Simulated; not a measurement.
### Question
Each is relaxed and computed with plane-wave PAW r²SCAN. Which is the only metal?
A. SiC, 6H polytype
B. Si3N4, I-43d (N on 16c, Si on 12b)
C. SiO2, rutile
D. Fe2Si, P-3m1 (Fe on 2d, Fe on 1b, Fe on 1a, Si on 2d)

### Answer
D, Fe2Si, P-3m1 (Fe on 2d, Fe on 1b, Fe on 1a, Si on 2d). Fe2Si: metal; SiO2: gap 6.51 eV (direct); Si3N4: gap 4.74 eV (indirect); SiC: gap 2.39 eV (indirect). Spin orders computed, not proven ground states: Fe2Si, P-3m1 (Fe on 2d, Fe on 1b, Fe on 1a, Si on 2d) ferrimagnetic. Not the usual ambient phase: SiO2, rutile; Si3N4, I-43d (N on 16c, Si on 12b). Standing as an ambient phase not checked: Fe2Si, P-3m1 (Fe on 2d, Fe on 1b, Fe on 1a, Si on 2d). All cells were relaxed under the symmetry of their starts (and spin orders); stability against distortions was not tested throughout.

Potentials: the later of the program's two PAW sets.
